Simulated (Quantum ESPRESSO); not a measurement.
BaZrO$_{3}$: field gradients at the nuclei

```
CELL_PARAMETERS angstrom
     -2.97696     2.97696     4.21394
      2.97696    -2.97696     4.21394
      2.97696     2.97696    -4.21394
ATOMIC_POSITIONS crystal
  Ba 0.75000 0.25000 0.50000
  Ba 0.25000 0.75000 0.50000
  Zr 0.00000 0.00000 0.00000
  Zr 0.50000 0.50000 0.00000
  O  0.75000 0.75000 0.00000
  O  0.25000 0.25000 0.00000
  O  0.23937 0.73937 0.97874
  O  0.76063 0.26063 0.02126
  O  0.73937 0.76063 0.50000
  O  0.26063 0.23937 0.50000
```
Geometry: a computed entry of the Materials Project; it was not checked against measured cells. It is BaZrO3 in I4/mcm; whether this form has been observed was not checked. Stability against distortions was not tested. The run has no spin polarisation.

Principal values are ordered |Vxx| ≤ |Vyy| ≤ |Vzz|, η = (Vxx − Vyy)/Vzz, and C_Q = eQVzz/h is given by its size. Cores are frozen. Against all-electron runs on small test molecules, this scheme's |Vzz| missed by −2 to +6 % on O. Ba had no test against all-electron runs. Spin–orbit coupling is left out, a limit on Ba. Static lattice: thermal averaging is not included.

Quadrupole moments taken as inputs (sizes, barn, from the tables of PySCF and pymatgen): ¹³⁷Ba 0.245, ⁹¹Zr 0.176, ¹⁷O 0.0256.

Question: What do the calculations give at each independent site (field gradients by the PAW reconstruction of the field gradient on a scalar-relativistic PBE ground state (a modified build of Quantum ESPRESSO, JTH datasets), 22.5 Ha, k-mesh 5×5×5 through Γ)?

Answer: 
```
site                    site symmetry  Vzz (10²¹ V/m²)   η_Q        ∣C_Q∣ (MHz)
----------------------  -------------  ---------------  ----  -----------------
Ba (atoms 1, 2)                  -42m            -0.55  0.00       3.25 (¹³⁷Ba)
Zr (atoms 3, 4)                   4/m        under 0.2     –  under 0.83 (⁹¹Zr)
O1 (atoms 5, 6)                   422            -1.22  0.00         0.76 (¹⁷O)
O2 (atoms 7, 8, 9, 10)            m2m            -1.19  0.03         0.74 (¹⁷O)
```
